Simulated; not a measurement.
One crystal and one scan (energy against volume) at two levels, PBE (plane waves to 420 eV, PAW, scalar-relativistic) and r2SCAN (plane waves to 500 eV, PAW, scalar-relativistic), each from its own relaxed cell and on its own mesh.

The crystal is Mg$_{2}$Ge (anti-fluorite); the cell is scaled evenly about its relaxed volume V₀.

E stands for the smeared free energy. Mg2Ge was relaxed with its symmetry unable to fall. Both scans cover V/V₀ from 0.940 to 1.060.

| quantity | run 1 | run 2 |
|---|---|---|
| Lattice constant a (Å) | 6.421 | 6.367 |
| Pressure at the smallest volume (GPa) | 3.49 | 3.90 |
| Energy cost of the largest compression (meV/atom) | 13.7 | 14.9 |
| Energy cost of the largest expansion (meV/atom) | 11.1 | 12.2 |
| Bulk modulus B₀ (third-order Birch-Murnaghan fit) (GPa) | 49.7 | 55.7 |
| Pressure for 5 % compression (fit) (GPa) | 2.8 | 3.2 |

Q: Which run is which level?

A: Run 1 is PBE, run 2 is r2SCAN. PBE gives the higher value for: lattice constant a. PBE gives the lower value for: pressure at the smallest volume; energy cost of the largest compression; energy cost of the largest expansion; bulk modulus B₀; pressure for 5 % compression.

(Under strain, the slope of the energy per volume gives the stress and its curvature an elastic modulus.)
